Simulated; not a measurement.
## BaTlH5 and its competing phases

Theory: DFT PBE, scalar-relativistic, plane waves, PAW. Settings: cutoff 420 eV, Γ-centred meshes spaced at most about 0.3 Å⁻¹ (2π included), Gaussian smearing. No spin polarisation.

The zero of energy is the elements' standard structures at the same level (H₂ as a molecule); no fitted shifts are applied.

All energies are static (0 K, no zero-point motion). Spin–orbit coupling, which can matter for Tl, is left out. With hydrogen, zero-point motion can shift formation energies by some tens of meV/atom.

The competitors are the elements and 3 reference phases of this chemical system (from databases or known types: BaH2, BaTl2, BaTl4), relaxed at the same level; other known phases may be missing.

The candidate was reached from: a relaxed cell, shaken at random and relaxed again.

Space group P2 (No. 3). a = 4.012 Å, b = 4.082 Å, c = 6.607 Å, α = 90.00°, β = 104.83°, γ = 90.00°
```json
{"atom": "Ba", "site": "1c", "symmetry": "2", "x": "0.5000", "y": "0.0417", "z": "0.0000"}
{"atom": "Tl", "site": "1b", "symmetry": "2", "x": "0.0000", "y": "0.7560", "z": "0.5000"}
{"atom": "H", "site": "2e", "symmetry": "1", "x": "0.3531", "y": "0.5506", "z": "0.6777"}
{"atom": "H", "site": "2e", "symmetry": "1", "x": "0.1272", "y": "0.0311", "z": "0.3073"}
{"atom": "H", "site": "1a", "symmetry": "2", "x": "0.0000", "y": "0.5271", "z": "0.0000"}
```

Problem. Into what would it decompose?

Solution. Its formation energy is 0.074 eV/atom. The lowest competing mixture at this composition is this:

```csv
phase,space group,source,share of atoms,ΔE_f (eV/atom)
Tl,-,element,0.1429,-0.0014
H₂ gas,-,element,0.4286,0.000
BaH2,Pnma (No. 62),Materials Project,0.4286,-0.511
```

The lowest database cell of Tl (-0.0014) lies slightly below the reference, hence the non-zero entry.

The mixture lies at -0.219 eV/atom, and the candidate lies 0.29 eV/atom above it. The candidate matches no cell in the subsets of the Crystallography Open Database and the Materials Project at hand. Such a cell could exist only far from equilibrium.
